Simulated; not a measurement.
Na₃Ca: what symmetry allows forces and stress to be

```yaml
crystal:
  lattice:
    - [-0.03282, 4.15046, 4.17219]
    - [4.12031, 0.01906, 4.12031]
    - [4.17219, 4.15046, -0.03282]
  atoms:
    - { symbol: Na, position: [0.28363, 0.20336, 0.28016] }
    - { symbol: Na, position: [0.71984, 0.79664, 0.71637] }
    - { symbol: Na, position: [0.46324, 0.50000, 0.53676] }
    - { symbol: Ca, position: [0.03328, 0.00000, 0.96672] }
```

Level of theory: DFT PBE, scalar-relativistic, plane waves, PAW.

Cutoff 420 eV; k points 8×8×8 on the computed 4-atom cell (Γ-centred); Gaussian smearing, width 0.10 eV; no spin polarisation.

This distorted cell has space group C2, with 2 operations.

Problem. Without a calculation: in which directions can each atom feel a force?

Solution. A force must be left unchanged by every operation that keeps its atom in place, so it lies in the space that those operations leave fixed. Atoms that the group maps onto each other feel forces of one size.
```csv
atom,site symmetry,operations at the site,equivalent to atom,allowed force (Cartesian)
Na1,1,1,1,any direction
Na2,1,1,1,any direction
Na3,2,2,3,"along (0.71, 0.00, -0.71)"
Ca4,2,2,4,"along (0.71, 0.00, -0.71)"
```

That leaves 5 independent force components of 12, tied by 1 condition that the forces sum to zero, so 4 remain. A relaxation in this cell that keeps the symmetry moves the atoms in these directions alone.

Problem. And the stress tensor?

Solution. It must be invariant under the point group, which leaves 4 independent components: xx = zz, yz = xy.

Problem. Do the computed values obey this?

Solution. Yes. Forces (eV/Å):
```
Na1 -0.055 -0.331  0.176
Na2 -0.176  0.331  0.055
Na3 -0.134  0.000  0.134
Ca4  0.365  0.000 -0.365
```

Stress (GPa, compression positive, xx yy zz yz xz xy): 1.14 1.02 1.14 0.04 -0.44 0.04. The program imposes the same operations on density, forces and stress, so this confirms the analysis and is no independent test of the calculation.

Time and hardware: the PBE single point behind this (4 atoms in its input) took 55 s of wall time on one thread (processor not recorded). The program was a development build.
